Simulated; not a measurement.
Computed properties of GeAs

GeAs:
```
CELL_PARAMETERS angstrom
      7.49465     1.90017     0.00000
     -7.49465     1.90017     0.00000
     -1.39734     0.00000     9.17705
ATOMIC_POSITIONS crystal
  Ge 0.62552 0.37448 0.92690
  Ge 0.37448 0.62552 0.07310
  Ge 0.74849 0.25151 0.78373
  Ge 0.25151 0.74849 0.21627
  Ge 0.06940 0.93060 0.58830
  Ge 0.93060 0.06940 0.41170
  As 0.02880 0.97120 0.83689
  As 0.97120 0.02880 0.16311
  As 0.35294 0.64706 0.80625
  As 0.64706 0.35294 0.19375
  As 0.66445 0.33555 0.53723
  As 0.33555 0.66445 0.46277
```

Space group C2/m (No. 12); conventional cell a = 14.989 Å, b = 3.800 Å, c = 9.283 Å, α = γ = 90.00°, β = 98.66°.

Method: DFT-LDA with PAW potentials. Geometry: relaxed at this level of theory. Other levels are named where they apply.

### Cell and energy

```yaml
volume_per_atom: 21.78 Å³
density: 5.62 g/cm³
Formation energy from the elements (no fitted shifts): -0.023 eV/atom
```

### Electronic structure

```yaml
band_gap: 0.09 eV (indirect)
valence_band_maximum: off the standard path, at k = (0.427, 0.497, 0.302) in fractions of the reciprocal vectors
conduction_band_minimum: at M2 (k = 0.500, 0.500, 0.500 in fractions of the reciprocal vectors)
smallest_direct_gap_on_the_standard_path: 0.19 eV
electron_effective_mass: 0.062, 0.073, 0.18 mₑ (principal values)
hole_effective_mass: 0.11, 0.35, 0.50 mₑ (principal values)
```

### Mechanics

```yaml
Bulk modulus (Birch–Murnaghan fit): 38.1 GPa
Pressure derivative B′: 10.0
```

The start of the workflow was typed in or built on a structure type; neither database checked (COD, Materials Project) lists it. Its standing as an ambient phase is unchecked. The LDA relaxation kept the symmetry of its start; its stability against distortions is not shown here. The volume moved by -23 % from the start of the relaxation. A crystal of weakly bound layers computed without a dispersion correction: the cell and the soft elastic constants depend strongly on that. The references are the lowest solids computed at this level, not always the standard phases. Spin–orbit coupling is left out wherever it is not named.

Potentials: the earlier of the program's two PAW sets. The files were generated under PBE; for other functionals the program regenerates the frozen cores, and for LDA and PBEsol the local potential too.
